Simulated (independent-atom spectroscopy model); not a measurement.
# Electron backscattering and penetration of HoGa₂Ni₃

Material: HoGa₂Ni₃, density 9.11 g/cm³ (from a DFT-relaxed cell). Monte Carlo simulation with 6000 electron tracks, free-atom Dirac elastic cross sections and the Joy-Luo stopping power; no straggling, secondaries or channelling.

Beam tilt 70° from the normal.

```
beam (keV)  backscatter coefficient  mean exit energy / beam energy  depth holding 99 % of tracks (nm)  median deposition depth (nm)  radius holding 90 % of exits (nm)
         2                     0.58                            0.76                                 26                           5.1                                 16
        20                     0.63                            0.83                                890                           220                                520
        50                     0.63                            0.84                               4000                          1100                               2400
```

Run: 1.6 s of CPU time on 1 thread of Intel(R) Xeon(R) Processor @ 2.60GHz (shared host), peak memory 0.87 GiB.
